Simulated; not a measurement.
A plane-wave DFT run (scalar-relativistic PAW potentials unless the input names others): input and command.

```yaml
crystal:
  lattice:
    - [0.0, 0.0, -6.5856992845]
    - [-5.9856193514, -3.4557989438, 0.0]
    - [0.0, 6.9115978876, 0.0]
  atoms:
    - { symbol: Sr, position: [0.5519456726, 0.3333333333, 0.3333333333], spin: 2.0 }
    - { symbol: Be, position: [0.4749790579, 1.0, 0.6666666667], spin: 2.0 }
    - { symbol: Be, position: [0.9913317052, 0.6863918432, 0.6957833685], spin: 2.0 }
    - { symbol: Be, position: [0.9913317052, 0.9708832982, 0.323941808], spin: 2.0 }
    - { symbol: Be, position: [0.9913317052, 0.3427248586, 0.9802748235], spin: 1.0 }
    - { symbol: Te, position: [0.050016133, 0.3333333333, 0.3333333333], spin: 1.0 }
    - { symbol: Te, position: [0.1508461881, 0.6666666667, 1.0], spin: 1.0 }
    - { symbol: Te, position: [0.1232360005, 1.0, 0.6666666667], spin: 1.0 }
    - { symbol: Te, position: [0.641880863, 0.7861703718, 0.8030504983], spin: 1.0 }
    - { symbol: Te, position: [0.641880863, 0.8636161684, 0.3164532069], spin: 1.0 }
    - { symbol: Te, position: [0.641880863, 0.3502134598, 0.8804962948], spin: 1.0 }
  symmetry: { detect: false }
basis:
  ecutwfc: 420
  xc_grid: 2
kpoints:
  mp_grid: { grid: [1, 1, 1], shift: [0.0, 0.0, 0.0] }
hamiltonian:
  xc: pbe
scf:
  occupations: { method: gaussian, width: 0.02 }
output:
  forces: true
  eigenvalues: true
magnetization:
  spin_polarized: true
```

```bash
dft run input.yaml --threads 4 --pin off --max-ram 8192MiB --backend cpu --events-out ev --progress --plain --runs-dir out
```

Abridged log:
```
Pseudopotentials: kind: paw
Pseudopotential: Sr, paw, valence charge 10, recommended cutoff 420 eV (normal)
Pseudopotential: Be, paw, valence charge 2, recommended cutoff 420 eV (normal)
Pseudopotential: Te, paw, valence charge 16, recommended cutoff 420 eV (normal)
Functional definition: PBE
Crystal: 11 atoms, lattice volume = 272.452 Å³
Basis set: ecut = 420 eV, 5297 PW (Γ), exchange–correlation on 90×96×96 points (8 copies of the dense FFT grid, shifted against one another)
Bands: 78, of which v1, the nominal top of the filled ones, is band 57 counted from 1 (56 counted from 0)
Symmetry: 1 space group operations
k-points: 1
Initial density: superposition of atomic densities (chi_scale 0.1, normalization cell, long waves kept (reshape's long-wave potential 0.01 eV rms))
Starting moments: Σ|m| = 15 μB on 11 of 11 sites
Initial wavefunctions: pseudopotential atomic-orbital guess
Functional: x = pbe(κ = 0.804, μ = 0.21951497), c = pbe(β = 0.06672455)
SCF iter   1: F=—  HF=-45792.989398 eV  |F-HF|=—  |Δ(HF+E_count)|=         —  Δρ=5.14e-2 (↑5.14e-2 ↓5.08e-2) dr2=5.12e0  dr2_m=5.91e0  M=2.000 μB ∫|m|=2.565 μB  β_m=0.30  ethr=3.10e-3  ⟨swp⟩=11.0  Hψ=812  notcnv=0
spin=Collinear: Resta preconditioning applied to the charge; magnetization (m = ρ↑ − ρ↓) channel mixes plain (no charge-response kernel on spin).
SCF iter   2: F=—  HF=-45794.064822 eV  |F-HF|=—  |Δ(HF+E_count)|=    1.08e0  Δρ=3.61e-2 (↑3.57e-2 ↓3.61e-2) dr2=2.02e0  dr2_m=2.92e0  M=2.000 μB ∫|m|=2.359 μB  β_m=0.30  ethr=3.10e-3  ⟨swp⟩=3.0  Hψ=212  notcnv=0  defer=20
SCF iter   3: F=—  HF=-45794.531452 eV  |F-HF|=—  |Δ(HF+E_count)|=   4.67e-1  Δρ=2.47e-2 (↑2.44e-2 ↓2.47e-2) dr2=2.63e-1  dr2_m=1.46e0  M=2.000 μB ∫|m|=2.255 μB  β_m=0.30  ethr=1.77e-3  ⟨swp⟩=3.5  Hψ=218  notcnv=0  defer=20
SCF iter   4: F=—  HF=-45795.016651 eV  |F-HF|=—  |Δ(HF+E_count)|=   4.85e-1  Δρ=1.73e-2 (↑1.73e-2 ↓1.72e-2) dr2=6.66e-2  dr2_m=7.32e-1  M=2.000 μB ∫|m|=2.198 μB  β_m=0.30  ethr=2.31e-4  ⟨swp⟩=3.0  Hψ=268  notcnv=0  defer=20
SCF iter   5: F=—  HF=-45795.290428 eV  |F-HF|=—  |Δ(HF+E_count)|=   2.74e-1  Δρ=1.22e-2 (↑1.22e-2 ↓1.21e-2) dr2=6.55e-3  dr2_m=3.67e-1  M=2.000 μB ∫|m|=2.160 μB  β_m=0.30  ethr=5.85e-5  ⟨swp⟩=3.5  Hψ=224  notcnv=0  defer=20
SCF iter   6: F=—  HF=-45795.441251 eV  |F-HF|=—  |Δ(HF+E_count)|=   1.51e-1  Δρ=8.67e-3 (↑8.60e-3 ↓8.67e-3) dr2=1.64e-3  dr2_m=1.86e-1  M=2.000 μB ∫|m|=2.130 μB  β_m=0.30  ethr=5.75e-6  ⟨swp⟩=2.5  Hψ=280  notcnv=0  defer=20
Mixer restart at iter 6: flushing history
spin-set hold released at iteration 6 (site moments contracting): the magnetisation degrees of freedom join the quasi-Newton model from the next iteration; the mixer history was flushed
SCF iter   7: F=—  HF=-45795.524151 eV  |F-HF|=—  |Δ(HF+E_count)|=   8.29e-2  Δρ=6.21e-3 (↑6.14e-3 ↓6.21e-3) dr2=1.25e-3  dr2_m=9.50e-2  M=2.000 μB ∫|m|=2.109 μB  β_m=0.65  ethr=1.44e-6  ⟨swp⟩=3.5  Hψ=283  notcnv=0  defer=20
SCF iter   8: F=—  HF=-45795.634611 eV  |F-HF|=—  |Δ(HF+E_count)|=   1.10e-1  Δρ=6.56e-4 (↑6.56e-4 ↓5.83e-4) dr2=2.34e-4  dr2_m=9.29e-4  M=2.000 μB ∫|m|=2.074 μB  β_m=0.82  ethr=1.10e-6  ⟨swp⟩=4.0  Hψ=350  notcnv=0  defer=20
SCF iter   9: F=—  HF=-45795.638033 eV  |F-HF|=—  |Δ(HF+E_count)|=   3.42e-3  Δρ=1.76e-4 (↑1.72e-4 ↓1.76e-4) dr2=4.56e-5  dr2_m=7.11e-5  M=2.000 μB ∫|m|=2.083 μB  β_m=0.91  ethr=2.06e-7  ⟨swp⟩=3.0  Hψ=291  notcnv=0  defer=20
SCF iter  10: F=—  HF=-45795.638795 eV  |F-HF|=—  |Δ(HF+E_count)|=   7.62e-4  Δρ=2.08e-5 (↑2.08e-5 ↓2.04e-5) dr2=5.09e-6  dr2_m=4.74e-7  M=2.000 μB ∫|m|=2.090 μB  β_m=0.86  ethr=4.00e-8  ⟨swp⟩=3.0  Hψ=291  notcnv=0  defer=20
SCF iter  11: F=—  HF=-45795.638797 eV  |F-HF|=—  |Δ(HF+E_count)|=   1.77e-6  Δρ=8.49e-6 (↑7.80e-6 ↓8.49e-6) dr2=5.74e-7  dr2_m=9.62e-8  M=2.000 μB ∫|m|=2.090 μB  β_m=0.93  ethr=4.47e-9  ⟨swp⟩=2.0  Hψ=249  notcnv=0  defer=20
SCF iter  12: F=—  HF=-45795.638798 eV  |F-HF|=—  |Δ(HF+E_count)|=   1.05e-6  Δρ=2.37e-6 (↑2.37e-6 ↓2.06e-6) dr2=6.75e-8  dr2_m=4.23e-9  M=2.000 μB ∫|m|=2.090 μB  β_m=0.96  ethr=8.77e-11  ⟨swp⟩=13.0  Hψ=924  notcnv=0
SCF iter  13: F=-45795.638798 eV  HF=-45795.638798 eV  |F-HF|=6.29e-9  |Δ(HF+E_count)|=   1.01e-7  Δρ=6.83e-7 (↑5.90e-7 ↓6.83e-7) dr2=7.00e-9  dr2_m=2.87e-10  M=2.000 μB ∫|m|=2.090 μB  ethr=5.92e-11  ⟨swp⟩=5.0  Hψ=531  notcnv=0
SCF 1 converged in 13 iterations: F = -45795.638798 eV  dr2 = 7.00e-9
SCF converged after 13 iterations
Magnetization: 2.0000 μB (58.0000 up, 56.0000 down)
Absolute magnetization: 2.0968 μB (∫|ρ↑−ρ↓|, with the PAW one-centre terms)
Spin contamination: 0.0037 ħ² per cell (⟨S²⟩ above its minimum at these occupations)
Per-site moments (μB) at R_I (Å): [(0.05659093, 1.33826770), (0.10474340, 0.95554552), (0.00173899, 0.99431347), (0.00173896, 0.99431347), (0.00174164, 0.99431347), (0.05812191, 1.03261376), (0.03269149, 0.99598434), (0.03785735, 0.95554552), (0.21286161, 0.98258455), (0.21286176, 0.98258455), (0.21286087, 0.98258455)]
Free energy (F): -45795.638798 eV
Harris-Foulkes:  -45795.638798 eV  (|F-HF|=6.29e-9)
Internal energy: -45795.638798 eV  (E = F + TS)
E sigma→0 (E₀):  -45795.638798 eV
Fermi energy:    9.219560 eV
--- Forces (eV/Å), atoms counted from 1 ---
  atom   1  Sr    -0.00000116    -0.00000587     1.10105365
  atom   2  Be     0.00000099     0.00000103     0.41205418
  atom   3  Be     0.17140250    -0.02811664     0.20738921
  atom   4  Be    -0.11005029    -0.13438266     0.20739000
  atom   5  Be    -0.06135212     0.16249821     0.20738932
  atom   6  Te    -0.00000054    -0.00001182     0.56872962
  atom   7  Te     0.00001119     0.00000589    -0.83819531
  atom   8  Te    -0.00000637     0.00000357    -0.91882028
  atom   9  Te     1.76205028    -1.38480997    -0.31568466
  atom  10  Te    -2.08030642    -0.83357669    -0.31568552
  atom  11  Te     0.31825351     2.21839123    -0.31569476
```

Apart from outputs, empty bands and the relaxation, which only the reference makes, the input differs from a reference run on usual settings in magnetization: not typed → {"spin_polarized": true} (ferro starting moments); crystal.symmetry: not typed → {"detect": false}; kpoints.mp_grid.grid: [2, 2, 2] → [1, 1, 1]. The reference, at the same geometry, ended its own course with largest force 0.020 eV/Å, no gap on the mesh. This run converged in 13 SCF iterations with an energy at zero smearing 354 meV/atom above the reference's, largest force 2.263 eV/Å, gap on the mesh 0.48 eV. Its k mesh is looser than usual, and the result moved.

The run took 1.9 s on 4 threads of Arm Neoverse V2, with other jobs on the host, peak memory 0.46 GiB.